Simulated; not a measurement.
W2CO2:
```
CELL_PARAMETERS angstrom
      2.85847     0.00000     0.00000
     -1.42924     2.47551     0.00000
      0.00000     0.00000    37.00000
ATOMIC_POSITIONS crystal
  O  0.00000 0.00000 0.42942
  W  0.66667 0.33333 0.46231
  C  0.00000 0.00000 0.50000
  W  0.33333 0.66667 0.53769
  O  0.00000 0.00000 0.57058
```
Free-standing layer in the xy plane with vacuum along z and no interaction between images.

Relaxed with r²SCAN+D4.

### Question
All from the unnamed program at the r²SCAN+D4 level (PAW), unless another level is named. Give the dynamical stability at Γ.

### Answer
no clearly imaginary mode.

### Question
Give the Bader charges.

### Answer
O -1.06, W +1.86, C -1.59 e.

### Question
Give the highest zone-centre frequency.

### Answer
809 cm⁻¹.

Space group P-3m1 (M2XT2 MXene (hcp sites)-type). The layer was typed in or built on a layer type; whether it exists free-standing was not checked. The r²SCAN+D4 relaxation kept the symmetry of its start. The run is not spin-polarised. No Hubbard U is applied. A small band overlap can be real or an error of a semilocal functional. As this level gives no gap, phonon frequencies hold no LO–TO term and depend on the k-mesh and smearing (Fermi–Dirac, 0.1 eV here). Scalar-relativistic: spin–orbit coupling is off unless named, which matters more the heavier the elements.

Potentials: the later of the program's two PAW sets.
